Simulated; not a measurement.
Each is relaxed and computed with LDA in a plane-wave PAW code. Which is the only metal?
A. BP, zinc blende
B. ZrB2, P6/mmm (Zr on 1a, B on 2d)
C. BAs, Pnma (B on 4c, As on 4c)
D. BN, P6_3/mmc (B on 2b, N on 2d)

B, ZrB2, P6/mmm (Zr on 1a, B on 2d). ZrB2: metal; BN: gap 3.44 eV (indirect); BAs: gap 0.38 eV (indirect); BP: gap 1.14 eV (indirect). Typed or built starts, not in the databases checked: BAs, Pnma (B on 4c, As on 4c). Not the usual ambient phase: BN, P6_3/mmc (B on 2b, N on 2d); BAs, Pnma (B on 4c, As on 4c). Weakly bound layers, chains or molecules computed without a dispersion correction, so cells and soft constants are ill determined: BN, P6_3/mmc (B on 2b, N on 2d). All cells were relaxed under the symmetry of their starts (and spin orders); stability against distortions was not tested throughout. Rows with no word on spin ran without spin polarisation. Spin–orbit coupling is left out wherever it is not named.

Potentials: the earlier of the program's two PAW sets. The files were generated under PBE; for other functionals the program regenerates the frozen cores, and for LDA and PBEsol the local potential too.
